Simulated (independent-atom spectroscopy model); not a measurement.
**LiH₃O₂: core-loss edges**

Material: LiH₃O₂, density 1.531 g/cm³ (from a cell in the Crystallography Open Database). Calculated core-loss signals from Born partial cross sections, each subshell integrated from its own tabulated edge; fine structure, white lines and giant resonances are missing. Listed are K, p, d and f edges from 35 to 3200 eV; where a pair is split by more than 0.35 of the window only the lower edge is given, and overlap of windows is ignored.

Conditions: 200 keV beam, collection semi-angle 20 mrad, window 200 eV.

```
edge (eV)  assignment  relative intensity  cross section (b)
       55        Li K               100.0              79700
      532         O K                 6.9               2760
```

Question: How do the shares of the listed intensity compare with the atomic fractions?

Answer: Li: 93.5 % of the intensity, 16.7 % of the atoms; O: 6.5 % of the intensity, 33.3 % of the atoms. Partial cross sections fall steeply with edge energy. No peak is listed for H (not excited, outside the range or under the cut).
